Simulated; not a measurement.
A run. Input:

Input:
```yaml
crystal:
  lattice:
    - [2.9339920548, 0.0, 0.0]
    - [0.0, 2.9339920548, 0.0]
    - [0.0, 0.0, 2.9339920548]
  atoms:
    - { symbol: Si, position: [0.5, 0.5, 0.5] }
    - { symbol: Os, position: [0.0, 0.0, 0.0] }
kpoints:
  mp_grid: { grid: [14, 14, 14] }
basis: { xc_grid: 2 }
hamiltonian:
  xc: pbesol
  pseudopotentials: { kind: paw }
scf:
  occupations: { method: gaussian, width: 0.05 }
relax:
  f_tol: 0.002
  max_steps: 60
  cell: { stress_tol: 0.015 }
output: { eigenvalues: true }
```

Output (shortened):

```
Pseudopotential: Si, paw, valence charge 4
Pseudopotential: Os, paw, valence charge 16
Functional definition: PBEsol
Crystal: 2 atoms, lattice volume = 25.257 Å³
Basis set: ecut = 420 eV, 485 PW (Γ), exchange–correlation on 40×40×40 points (8 copies of the dense FFT grid, shifted against one another)
Bands: 14, of which v1, the nominal top of the filled ones, is band 10 counted from 1 (9 counted from 0)
Symmetry: 48 space group operations
Space group: Pm-3m (ITA 221), of the structure as read, at distance tolerance 2.9e-5 Å
k-points: 120 of 2744
SCF iter   1: F=—  HF=-11873.378427 eV  |F-HF|=—  |Δ(HF+E_count)|=         —  Δρ=9.97e-3  dr2=3.63e-2  ethr=1.77e-3  ⟨swp⟩=5.0  Hψ=8880  notcnv=0
preconditioner: auto → none
SCF iter   2: F=—  HF=-11873.373675 eV  |F-HF|=—  |Δ(HF+E_count)|=   4.75e-3  Δρ=6.37e-3  dr2=1.56e-2  ethr=1.81e-4  ⟨swp⟩=1.0  Hψ=2640  notcnv=0
SCF iter   3: F=—  HF=-11873.369988 eV  |F-HF|=—  |Δ(HF+E_count)|=   3.69e-3  Δρ=3.81e-4  dr2=1.07e-5  ethr=7.82e-5  ⟨swp⟩=2.1  Hψ=2368  notcnv=0
SCF iter   4: F=—  HF=-11873.369966 eV  |F-HF|=—  |Δ(HF+E_count)|=   2.11e-5  Δρ=3.93e-5  dr2=1.52e-7  ethr=5.35e-8  ⟨swp⟩=2.1  Hψ=2455  notcnv=0
iter 5 did not close the SCF: its close was put off for the readings that it lacked (scf_convergence_deferred on its scf_iter line)
SCF iter   5: F=-11873.369966 eV  HF=-11873.369966 eV  |F-HF|=6.18e-11  |Δ(HF+E_count)|=   2.99e-8  Δρ=3.46e-6  dr2=8.98e-10  ethr=7.60e-10  ⟨swp⟩=2.8  Hψ=2943  notcnv=0
SCF iter   6: F=-11873.369966 eV  HF=-11873.369966 eV  |F-HF|=1.82e-12  |Δ(HF+E_count)|=  3.64e-11  Δρ=2.95e-7  dr2=1.17e-11  ethr=4.49e-12  ⟨swp⟩=1.4  Hψ=4632  notcnv=0
SCF 1 converged in 6 iterations: F = -11873.369966 eV  dr2 = 1.17e-11
relax step   1: F+E_penalty+E_count = -11873.36996646 eV  Δ(F+E_penalty+E_count) = +0.000e0 eV  max|allowed force component| = 0.0 eV/Å  Δτ_max = 0.0000 Å  P = -0.009 GPa  Ω = 25.257 Å³  (6 SCF iters, dr2 threshold 1.00e-7 eV, accepted)
Crystal: 2 atoms, lattice volume = 25.257 Å³
iter 1 solved again at ethr=7.48e-8 eV; its pass at ethr=3.10e-3 eV (dr2=1.50e-5 eV) is discarded
SCF iter   1: F=—  HF=-11873.369982 eV  |F-HF|=—  |Δ(HF+E_count)|=         —  Δρ=1.99e-6  dr2=1.03e-9  ethr=7.48e-8  ⟨swp⟩=2.9  Hψ=12996  notcnv=0
preconditioner: auto → none
SCF iter   2: F=—  HF=-11873.369966 eV  |F-HF|=—  |Δ(HF+E_count)|=   1.56e-5  Δρ=1.24e-6  dr2=5.21e-10  ethr=5.17e-12  ⟨swp⟩=3.0  Hψ=3327  notcnv=0
SCF iter   3: F=—  HF=-11873.369966 eV  |F-HF|=—  |Δ(HF+E_count)|=  7.82e-11  Δρ=7.79e-7  dr2=1.94e-10  ethr=2.61e-12  ⟨swp⟩=1.0  Hψ=1680  notcnv=0
SCF iter   4: F=—  HF=-11873.369966 eV  |F-HF|=—  |Δ(HF+E_count)|=  1.64e-11  Δρ=6.40e-7  dr2=1.30e-10  ethr=1.00e-12  ⟨swp⟩=2.0  Hψ=2386  notcnv=0
SCF iter   5: F=—  HF=-11873.369966 eV  |F-HF|=—  |Δ(HF+E_count)|=  2.18e-11  Δρ=2.88e-7  dr2=2.62e-11  ethr=1.00e-12  ⟨swp⟩=1.0  Hψ=1680  notcnv=0
SCF iter   6: F=—  HF=-11873.369966 eV  |F-HF|=—  |Δ(HF+E_count)|=  7.28e-12  Δρ=1.33e-7  dr2=5.29e-12  ethr=1.00e-12  ⟨swp⟩=1.0  Hψ=1680  notcnv=0
SCF iter   7: F=-11873.369966 eV  HF=-11873.369966 eV  |F-HF|=1.82e-12  |Δ(HF+E_count)|=  3.64e-12  Δρ=4.32e-8  dr2=4.88e-13  ethr=1.00e-12  ⟨swp⟩=3.2  Hψ=5794  notcnv=0
SCF 2 converged in 7 iterations: F = -11873.369966 eV  dr2 = 4.88e-13
relax step   2: F+E_penalty+E_count = -11873.36996646 eV  Δ(F+E_penalty+E_count) = +0.000e0 eV  max|allowed force component| = 0.0 eV/Å  Δτ_max = 0.0000 Å  P = -0.009 GPa  Ω = 25.257 Å³  stress off target by 9.30e-3 GPa  SCF on the basis re-selected at this …
basis re-selected at this cell: Δ(F+E_penalty+E_count) = +0.000e0 eV, ΔP = +0.000 GPa vs the last step
the relaxation is at rest under the 48 symmetry operations that the run kept from its start: a minimum is not shown …
SCF converged after 7 iterations
Free energy (F): -11873.369966 eV
Harris-Foulkes:  -11873.369966 eV  (|F-HF|=1.82e-12)
Internal energy: -11873.369137 eV  (E = F + TS)
E sigma→0 (E₀):  -11873.369552 eV
Entropy (-TS):   -0.000829 eV (-0.415 meV/atom)
Fermi energy:    20.827234 eV
--- Per-component energies (eV) ---
  E_band       = -91.051108
  E_kinetic    = 612.491410
  E_local      = -1147.728582  (includes V_loc(G=0)·N_el)
  E_nonlocal   = 25.427214
  E_hartree    = 484.891277
  E_xc         = -323.601855
  E_vxc        = -335.476289  (∫ρ·V_xc dr)
  E_paw        = -9379.426031  (= ΣΔE_a)
  E_vpaw       = -215.547317  (= ΣTr[D̂ρ^β])
  E_aug_tail   = -0.000078  (compensation charges beyond the density's cutoff)
  E_ewald      = -2145.701986
  E_core_change = 0.279494  (= ΣΔE_core)
  E_smearing   = -0.000829  (= −TS)
  E_closure    =  0.000000  (closes the sum)
  Σ components = -11873.369966   (vs F -11873.369966, Δ=0.00e0)
  [band-id]    e_kinetic+e_local+e_nonlocal+2·e_hartree+e_vxc+e_vpaw+e_augmentation_tail = -91.051087   (vs E_band -91.051108, Δ=2.08e-5)
--- Forces (eV/Å), atoms counted from 1 ---
  atom   1  Si     0.00000000     0.00000000     0.00000000
  atom   2  Os     0.00000000     0.00000000     0.00000000
  max |Σ_I F_I| component: 0.0 eV/Å
--- Stress (GPa, compression-positive) ---
       -0.009305       0.000000       0.000000
        0.000000      -0.009305       0.000000
        0.000000       0.000000      -0.009305
  P = ⅓ Tr σ = -0.0093 GPa (-0.093 kbar)
--- Band table (eV; the first three rows and the last of 120) ---
  k-point 0: bands = ["-65.4132", "-24.7938", "-24.7938", "-24.7938", "6.5817", "15.0818", "15.0818", "20.1998", "20.1998", "20.1998", "22.9505", "22.9505", "22.9505", "30.1773"]
  k-point 1: bands = ["-65.4126", "-24.8080", "-24.7925", "-24.7925", "6.6898", "15.0970", "15.1265", "19.8855", "19.8855", "20.2205", "22.5732", "23.3313", "23.3313", "30.3129"]
  k-point 2: bands = ["-65.4110", "-24.8478", "-24.7891", "-24.7891", "7.0092", "15.0798", "15.2556", "19.2421", "19.2421", "20.2792", "21.8123", "24.1779", "24.1779", "29.4250"]
  k-point 119: bands = ["-65.3787", "-25.0079", "-25.0079", "-25.0079", "13.1225", "13.1225", "13.1225", "17.2045", "22.3747", "22.3747", "22.9794", "22.9794", "22.9794", "28.4801"]
--- Relaxed structure (1 steps of the walk, 1 accepted, 1 SCFs on fresh bases) ---
  F+E_penalty+E_count = -11873.36996646 eV   max|allowed force component| = 0.0 eV/Å   (the final SCF, on the basis selected at the relaxed cell)
  cell:  # Å, volume = 25.2567 Å³
    - [2.9339920548, 0.0, 0.0]
    - [0.0, 2.9339920548, 0.0]
    - [0.0, 0.0, 2.9339920548]
  atoms:
    - { symbol: Si, position: [0.49999999999999994, 0.49999999999999994, 0.49999999999999994] }
    - { symbol: Os, position: [0.0, 0.0, 0.0] }
```

Cost: around 4 core-seconds (rough) on shared cores.

The first step of the workflow began from a Materials Project structure, measured or hypothetical; the Crystallography Open Database copy checked does not list it. COD files the formula under space group No. 198. Whether it is the stable phase at ambient conditions was not checked. The cell was relaxed with PBEsol under the symmetry of its start; whether a distortion lowers the energy is not shown. The run is not spin-polarised. Scalar-relativistic: spin–orbit coupling is off unless named, which matters more the heavier the elements.

Potentials: the later of the program's two PAW sets.

The program is a plane-wave DFT code.
